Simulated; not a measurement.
The relaxed structure here is a generated cell of Te2Mo: the first start was made by a random draw of sites in a space group, and the end was not matched to a known phase here, so it may be hypothetical. Known forms of Te2Mo include space group No. 194.

A relaxed structure of Te₂Mo. Method: r2SCAN (plane waves to 500 eV, PAW, scalar-relativistic).

```xyz
6
Lattice="4.4391 0.0000 0.0000 0.0000 4.4391 0.0000 0.0000 0.0000 7.2882" Properties=species:S:1:pos:R:3 pbc="T T T"
Mo     0.0000     2.2196     5.2633
Mo     2.2196     0.0000     2.0249
Te     0.0000     0.0000     3.6441
Te     0.0000     2.2196     0.8106
Te     2.2196     0.0000     6.4775
Te     2.2196     2.2196     3.6441
```

Problem. Determine the symmetry and give the standard cell with its independent sites.

Solution. Space group P4/nmm, origin choice 1 (No. 129); a = 4.439 Å, b = 4.439 Å, c = 7.288 Å, α = 90.00°, β = 90.00°, γ = 90.00°

| atom | site | symmetry | x | y | z |
|---|---|---|---|---|---|
| Mo | 2c | 4mm | 0.5000 | 0.0000 | 0.2778 |
| Te | 2b | -4m2 | 0.5000 | 0.5000 | 0.5000 |
| Te | 2c | 4mm | 0.0000 | 0.5000 | 0.1112 |

Problem. Give the shortest distances between elements (the closest pairs, up to four, under 3.6 Å).

Solution. Mo–Te 2.75 Å; Te–Te 3.14 Å.

```yaml
volume_per_atom: 23.94 Å³
band_gap: no gap (metallic)
Density of states at the Fermi level: about 0.65 states/eV/atom (0.05 eV Fermi–Dirac broadening, 11×11×7 k-mesh)
```

The run was made without spin polarisation, so it doesn't test for magnetism.

The run could not lower the symmetry of its start; a shaken copy of this end point relaxes with r2SCAN to P2₁/m (No. 11), 0.45 eV/atom lower.
